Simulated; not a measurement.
The relaxed structure here is a generated cell of Cu: the first start was made by placing the elements on the sites of a structure type, and the end was not matched to a known phase here, so it may be hypothetical. Known forms of Cu include space group No. 225.

A relaxed structure of Cu. Method: r2SCAN (plane waves to 500 eV, PAW, scalar-relativistic).

```
CELL_PARAMETERS angstrom
      4.54449     0.00000     0.00000
      0.00000     4.54449     0.00000
      0.00000     0.00000     4.54449
ATOMIC_POSITIONS crystal
  Cu 0.25000 0.00000 0.50000
  Cu 0.75000 0.00000 0.50000
  Cu 0.00000 0.50000 0.25000
  Cu 0.00000 0.50000 0.75000
  Cu 0.50000 0.25000 0.00000
  Cu 0.50000 0.75000 0.00000
  Cu 0.00000 0.00000 0.00000
  Cu 0.50000 0.50000 0.50000
```

Determine the symmetry and give the standard cell with its independent sites.

Space group Pm-3n (No. 223); a = b = c = 4.544 Å, α = β = γ = 90.00°

```json
[
 {"atom": "Cu", "site": "6c", "symmetry": "-4m.2", "x": "0.0000", "y": "0.5000", "z": "0.2500"},
 {"atom": "Cu", "site": "2a", "symmetry": "m-3.", "x": "0.0000", "y": "0.0000", "z": "0.0000"}
]
```

Give the shortest distances between elements (the closest pairs, up to four, under 3.6 Å).

Cu–Cu 2.27 Å.

The volume per atom is 11.73 Å³, the band gap is no gap (metallic) and the density of states at the Fermi level is about 0.26 states/eV/atom (0.05 eV Fermi–Dirac broadening, 10×10×10 k-mesh).

No spin polarisation in the result.

The run could not lose the symmetry of its start; a randomly shaken copy of 8 atoms returns to this structure.

All atoms sit on sites fixed by symmetry, so only the cell could relax.
